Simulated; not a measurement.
CuI:
```
CuI
1.0
    4.25890     0.00000     0.00000
    0.00000     8.51776     0.00000
   -4.25851     0.00000     6.02215
Cu I
4 4
Direct
  0.80545   0.37457   0.26771
  0.80545   0.62543   0.76771
  0.80378   0.87527   0.26874
  0.80378   0.12473   0.76874
  0.05503   0.37517   0.01795
  0.05503   0.62483   0.51795
  0.05445   0.87489   0.01851
  0.05445   0.12511   0.51851
```

Relaxed with r²SCAN.

Question: Map the electron localisation function on the plane through (0.805, 0.375, 0.268) spanned by u = [1, 0, 0] and v = [1, 0, 1] in lattice vectors, from r²SCAN (plane waves, PAW).

Answer: x is the fraction of u, y of v (the angle between them is 90°; rows are the nearest grid lines); atoms in the plane: Cu at (0.00, 0.00), I at (0.50, 0.75).
```
|@@+:...-=+**+=-...:+@@|
|@#=:..:+*####*+:..:=#@|
|::...-*##****##*-...::|
|....:+##**++**##+:....|
|...:=##*+=--=+*##=:...|
|..:=##*+-.==.-+*##=:..|
| .:+##*+-.==.-+*##+:. |
| .:+##**=:..:=**##+:  |
|  :=*#**+=--=+**#*=:  |
|   :+*##******##*+:   |
|   .-+*########*+-.   |
|    .-+*######*+-.    |
|      ..:----:..      |
|        ......        |
|                      |
|                      |
|                      |
|                      |
|....              ....|
|.......        .......|
|.......        .......|
|:::.....      .....:::|
|@#=:....:----:....:=#@|
|@@+:...-=+**+=-...:+@@|
```
Scale: ten equal steps from 0.007 (start of ' ') to 0.930 (end of '@'), in the order ' .:-=+*#%@'; x runs from 0.000 to 1.00, y from 0.000 (bottom) to 1.00 (top).

The density is the valence pseudo-density with augmentation charge, so density and ELF within about 1 Å of a nucleus are not all-electron values.

Space group Pc (nearly zinc blende). The cell lies within 0.08 Å of space group F-43m (zinc blende), so the lower symmetry may be a remainder of the relaxation. The cell was relaxed with r²SCAN under the symmetry of its start. No spin polarisation was allowed. Scalar-relativistic: spin–orbit coupling is off unless named, which matters more the heavier the elements.

Potentials: the later of the program's two PAW sets.
